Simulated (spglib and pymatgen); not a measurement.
## Rb2TiCl6 structure problem

Given:

```
CELL_PARAMETERS angstrom
      0.00000     4.99644     4.99644
      4.99644     0.00000     4.99644
      4.99644     4.99644     0.00000
ATOMIC_POSITIONS crystal
  Rb 0.25000 0.25000 0.25000
  Rb 0.75000 0.75000 0.75000
  Ti 0.00000 0.00000 0.00000
  Cl 0.76470 0.76470 0.23530
  Cl 0.23530 0.23530 0.76470
  Cl 0.23530 0.76470 0.76470
  Cl 0.76470 0.23530 0.23530
  Cl 0.76470 0.23530 0.76470
  Cl 0.23530 0.76470 0.23530
```

**Question.** Determine the space group and list the independent atoms.

**Answer.** Cubic, point group m-3m, Pearson symbol cF36; the primitive cell holds 9 atoms. Sites, in one of the equivalent choices of origin:

Space group Fm-3m (No. 225); a = b = c = 9.9929 Å, α = β = γ = 90.00°

| atom | site | symmetry | x | y | z |
|---|---|---|---|---|---|
| Rb | 8c | -43m | 0.2500 | 0.2500 | 0.2500 |
| Ti | 4a | m-3m | 0.0000 | 0.0000 | 0.0000 |
| Cl | 24e | 4m.m | 0.0000 | 0.0000 | 0.2353 |

Coordinates from mp-27827 of the Materials Project (computed, not measured). Analysis: spglib and pymatgen, 0.01 Å.
